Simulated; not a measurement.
# C: a two-dimensional sheet

The cell was found from a structure generator's guess, not taken from experiment.

Computed with DFT PBE+D3(BJ), scalar-relativistic, plane waves, PAW. Cutoff 420 eV; k points 24×24×1 on the computed 4-atom cell (Γ-centred); Gaussian smearing, width 0.10 eV; no spin polarisation.

Only a and b repeat, and vacuum parts the sheet from its images along c.

```cif
data_structure
_symmetry_space_group_name_H-M 'P 1'
_symmetry_Int_Tables_number 1
_cell_length_a 2.4653
_cell_length_b 2.4653
_cell_length_c 31.1542
_cell_angle_alpha 90.000
_cell_angle_beta 90.000
_cell_angle_gamma 120.000
_cell_volume 163.97
loop_
_atom_site_label
_atom_site_type_symbol
_atom_site_fract_x
_atom_site_fract_y
_atom_site_fract_z
_atom_site_occupancy
C1 C 0.33333 0.66667 0.23460 1
C2 C 0.66667 0.33333 0.23462 1
C3 C 0.66667 0.33333 0.34315 1
C4 C 0.00000 0.00000 0.34317 1
```

Energies count from the standard state of C at the same level.

| Item | Value |
| --- | --- |
| Layer group | p-3m1 (No. 72) |
| In-plane cell | a = 2.465 Å, b = 2.465 Å, γ = 120.0° |
| Area per atom | 1.32 Å² |
| Thickness between the outermost nuclei | 3.38 Å |
| Energy over the standard state | +0.03 eV/atom |
| Band gap over mesh and path | none (metal or semimetal) |
| Density of states at the Fermi level | 0.0 states/eV per cell |
| Löwdin character within 0.5 eV of the Fermi level | C 2p 99 % |

Levels along Γ–M–K–Γ, in eV from the Fermi level, sorted by energy at each point. Points in fractions of the primitive reciprocal vectors: Γ (0.000 0.000 0.000), M (0.500 0.000 0.000), K (0.333 0.333 0.000).
```csv
point,"k (1/Å, with 2π)",band 5,band 6,band 7,band 8,band 9,band 10,band 11
Γ,0.000,-3.03,-3.03,-3.02,-3.02,3.43,3.79,4.70
-,0.210,-3.52,-3.51,-3.29,-3.28,3.59,3.95,4.87
-,0.420,-4.80,-4.77,-3.92,-3.90,4.08,4.44,5.37
-,0.631,-6.47,-5.88,-4.68,-4.66,4.89,5.26,6.20
-,0.841,-5.79,-5.40,-5.38,-4.94,5.99,6.04,6.39
-,1.051,-5.96,-5.93,-4.60,-3.82,4.04,4.50,7.40
-,1.261,-6.31,-6.29,-3.32,-2.70,2.31,2.78,7.36
M,1.472,-6.43,-6.41,-2.54,-2.20,1.55,1.89,7.30
-,1.593,-6.61,-6.58,-2.50,-2.15,1.54,1.87,7.54
-,1.714,-7.11,-7.08,-2.35,-2.01,1.52,1.80,8.22
-,1.836,-7.84,-7.80,-2.10,-1.77,1.46,1.67,9.22
-,1.957,-8.69,-8.64,-1.76,-1.43,1.32,1.43,10.39
-,2.078,-9.56,-9.51,-1.33,-1.00,1.06,1.09,10.88
-,2.200,-10.28,-10.25,-0.81,-0.48,0.54,0.72,10.65
K,2.321,-10.56,-10.56,-0.31,0.00,0.00,0.33,10.58
-,2.564,-9.88,-9.86,-1.78,-1.22,1.35,1.65,10.62
-,2.807,-8.63,-8.60,-3.50,-2.77,3.15,3.43,8.78
-,3.049,-7.17,-7.15,-5.06,-4.24,5.19,5.44,6.88
-,3.292,-6.35,-5.68,-5.66,-5.47,5.38,5.75,6.70
-,3.535,-5.14,-5.12,-4.34,-4.33,4.30,4.66,5.59
-,3.777,-3.66,-3.65,-3.38,-3.37,3.65,4.00,4.92
Γ,4.020,-3.03,-3.03,-3.02,-3.02,3.43,3.79,4.70
```

The last run used a 24×24×1 mesh for its 4-atom cell and Gaussian smearing of 0.10 eV. 

Run time: one of the runs behind this, the PBE+D3(BJ) single point (4 atoms in its input), needed 80 s of wall time on one thread of Intel Xeon at 2.7 GHz, with a peak memory of 0.5 GiB. Launch command: `dft run input.yaml --threads 1 --pin off --max-ram 2560MiB --backend cpu --events-out ev --progress --plain --runs-dir out`. The host was shared with other jobs. The program was a development build.
